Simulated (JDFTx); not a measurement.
System: Ir2P(111) (Fm-3m bulk; lattice of mp-2082, not re-optimised at this level), 1x1 cell of 9 atoms in 9 planes (Ir outermost, slab composition Ir6P3), area 13.37 Å² a face, 8.0 Å between the outermost planes in a cell 24.0 Å high; k mesh 6×6×1, Fermi width 0.01 Ha, no spin polarisation. Whether this polymorph is the ambient one wasn't checked.

All numbers are PBE, GBRV ultrasoft potentials, plane waves to 20/100 Ha results from JDFTx (a modified build), not measurements. Vacuum. The outer atoms relax from bulk positions, keeping the cell's symmetry; the lattice is not PBE's own optimum in this code, and that strain can shift the moves by a few hundredths of an ångström. Input:

```
lattice \
  7.4261302056 3.7130650933 0.0000000000 \
  0.0000000000 6.4312174067 0.0000000000 \
  0.0000000000 0.0000000000 45.3534269910
coords-type Lattice
ion Ir 0.0000000000 0.0000000000 -0.1671155390 1
ion Ir 0.3333333330 0.3333333330 -0.1002693230 0
ion Ir 0.6666666670 0.6666666670 -0.0334231080 0
ion Ir 0.0000000000 0.0000000000 0.0334231080 0
ion Ir 0.3333333330 0.3333333330 0.1002693230 0
ion Ir 0.6666666670 0.6666666670 0.1671155390 1
ion P 0.6666666670 0.6666666670 -0.1336924310 1
ion P 0.3333333330 0.3333333330 0.0000000000 0
ion P 0.0000000000 0.0000000000 0.1336924310 1
ion-species pseudo/ir_pbe_v1.2.upf
ion-species pseudo/p_pbe_v1.5.upf
elec-cutoff 20 100
elec-ex-corr gga-PBE
coulomb-interaction Slab 001
coulomb-truncation-embed 0 0 0
kpoint-folding 6 6 1
elec-smearing Fermi 0.01
lcao-params 10
elec-n-bands 68
electronic-scf nIterations 100 energyDiffThreshold 1e-07
ionic-minimize nIterations 10 energyDiffThreshold 1e-5 knormThreshold 4e-4
dump-name vac.$VAR
dump End State Ecomponents EigStats BandEigs Forces ElecDensity IonicPositions Fillings Kpoints Dtot
```

How far do the free atoms of the upper face move along the normal, and how much energy is released?

Ir (atom 6) -0.07 Å, P (atom 9) 0.04 Å (positive: outward). The free energy falls by 0.087 eV per cell, 52 mJ/m².
